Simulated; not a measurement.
One crystal and one scan (energy against volume) at two levels, r2SCAN+rVV10 (plane waves to 500 eV, PAW, scalar-relativistic) and PBE-D3(BJ) (plane waves to 420 eV, PAW, scalar-relativistic), each from its own relaxed cell and on its own mesh. The cell shown is that of r2SCAN+rVV10.

TaS$_{2}$ (CdI2 type)

```xyz
3
Lattice="3.3672 0.0000 0.0000 -1.6836 2.9161 0.0000 0.0000 0.0000 5.9549" Properties=species:S:1:pos:R:3 pbc="T T T"
Ta     0.0000     0.0000     0.0000
S      0.0000     1.9440     1.5187
S      1.6836     0.9720     4.4361
```

Equation-of-state scan: isotropic scaling of the cell above, V₀ being its volume. The atoms relax within the cell's symmetry.

E stands for the smeared free energy. Spin-orbit coupling is left out, though Ta is heavy. TaS2 is run without spin polarisation. TaS2 was relaxed with its symmetry unable to fall. The PAW data are the program's earlier set. With the shape held, the modulus is that of even scaling; a crystal free to change shape is softer. Percentages come from the unrounded values. Both scans cover V/V₀ from 0.940 to 1.060.

Results of r2SCAN+rVV10:

* **Lattice constant a (Å)**: 3.367
* **Lattice constant c (Å)**: 5.955
* **Relaxed volume (Å³/atom)**: 19.49
* **Pressure at the smallest volume (GPa)**: 4.1
* **Bulk modulus at fixed cell shape B₀ (third-order Birch-Murnaghan fit) (GPa)**: 58.3
* **Pressure derivative B₀′ (fit)**: 4.2

### Question
Estimate the PBE-D3(BJ) values.

### Answer
```csv
quantity,PBE-D3(BJ),r2SCAN+rVV10 − PBE-D3(BJ)
Lattice constant a (Å),3.329,+0.038 (+1.1 %)
Lattice constant c (Å),5.786,+0.169 (+2.9 %)
Relaxed volume (Å³/atom),18.52,+0.97 (+5.3 %)
Pressure at the smallest volume (GPa),4.3,-0.2 (-3 %)
Bulk modulus at fixed cell shape B₀ (third-order Birch-Murnaghan fit) (GPa),59.1,-0.8 (-1.3 %)
Pressure derivative B₀′ (fit),4.8,-0.6 (-11 %)
```

r2SCAN+rVV10 gives the higher value for: lattice constant a; lattice constant c; relaxed volume. r2SCAN+rVV10 gives the lower value for: pressure derivative B₀′. They agree on: bulk modulus at fixed cell shape B₀ (within 1.5 %).

(Under strain, the slope of the energy per volume gives the stress and its curvature an elastic modulus.)
